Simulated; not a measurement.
# CsCl-type RaS

Computed with an electronic-structure code (plane waves, PAW, 600 eV cutoff): PBEsol, scalar-relativistic, no spin polarisation, 8×8×8 k-mesh, Gaussian smearing of 0.05 eV; PAW files: the program's generated set soft_2.

```xyz
2
Lattice="3.8703 0.0000 0.0000 0.0000 3.8703 0.0000 0.0000 0.0000 3.8703" Properties=species:S:1:pos:R:3 pbc="T T T"
Ra    0.0000    0.0000    0.0000
S     1.9352    1.9352    1.9352
```

This is a trial structure: the heavier alkaline earths' oxides and chalcogenides take the rock-salt structure.

The cell above was scaled in volume, its shape and atoms being fixed by the lattice's symmetry. Energies are counted from the cell above.

The cell is relaxed to zero pressure at this level.

```tsv
V (Å³/atom)	ΔE (meV/atom)	P from the stress (GPa)
27.828	7.52	2.15
28.408	1.82	1.02
28.988	0.00	0.01
29.568	1.65	-0.90
30.147	6.42	-1.72
```

Question: Do the energies and the pressures agree? Compare −ΔE/ΔV between neighbouring points (1 meV/Å³ = 0.1602 GPa) with the mean of their pressures.

Answer: 
```
interval (Å³/atom)  −ΔE/ΔV (GPa)  mean P (GPa)
    27.83 to 28.41           1.6           1.6
    28.41 to 28.99           0.5           0.5
    28.99 to 29.57          -0.5          -0.4
    29.57 to 30.15          -1.3          -1.3
```
They differ by 0.01 GPa at most.

Question: What do the two routes give for V0, B0 and B0′?

Answer: A third-order Birch–Murnaghan fit of the energies: V0 = 28.99 Å³/atom, B0 = 48 GPa, B0′ = 4.4. A polynomial of P in ln V, with B = −dP/d ln V at P = 0: V0 = 28.99 Å³/atom, B0 = 48 GPa, B0′ = 4.4.

B0·V0 = 47.9 GPa × 28.99 Å³ = 8.67 eV/atom sets the scale: near the minimum ΔE ≈ ½ B0 V0 x², with x = V/V0 − 1, and a pressure of 0.5 GPa squeezes the volume by about 1 %. At the ends of the curve: x = −4.0 % predicts 7.0 meV/atom and the run gives 7.5; x = +4.0 % predicts 6.9 meV/atom and the run gives 6.4. The curve is steeper than the parabola on the compressed side and flatter on the expanded side: the bulk modulus rises with pressure.

 Spin–orbit coupling, which matters for such heavy elements, is left out.

Time and hardware: 5 of the runs behind this (PBEsol single point; inputs of 2 atoms) took 1.2 to 3.4 s of wall time each (median 1.4 s), on 4 threads (processor not recorded). The program was a development build.
